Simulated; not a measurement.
A starting guess for AgCl:

```yaml
crystal:
  lattice:
    - [0.00000, 2.77315, 2.77315]
    - [2.77315, 0.00000, 2.77315]
    - [2.77315, 2.77315, 0.00000]
  atoms:
    - { symbol: Ag, position: [0.50000, 0.50000, 0.50000] }
    - { symbol: Cl, position: [0.00000, 0.00000, 0.00000] }
```

Question: What pressure does PBEsol in a plane-wave PAW code find here?

Answer: -2.6 GPa.

Question: Cell and atoms are relaxed under the start's symmetry. What changes?

Answer: The volume shrinks by 5.2 % and the energy changes by -10 meV/atom; space group Fm-3m. Structure at the end of this first relaxation, on an 8×8×8 k-mesh:
```yaml
crystal:
  lattice:
    - [0.00000, 2.72448, 2.72448]
    - [2.72448, 0.00000, 2.72448]
    - [2.72448, 2.72448, 0.00000]
  atoms:
    - { symbol: Ag, position: [0.50000, 0.50000, 0.50000] }
    - { symbol: Cl, position: [0.00000, 0.00000, 0.00000] }
```

Symmetry was held in the PBEsol relaxation. No spin polarisation was allowed.

Potentials: the later of the program's two PAW sets.
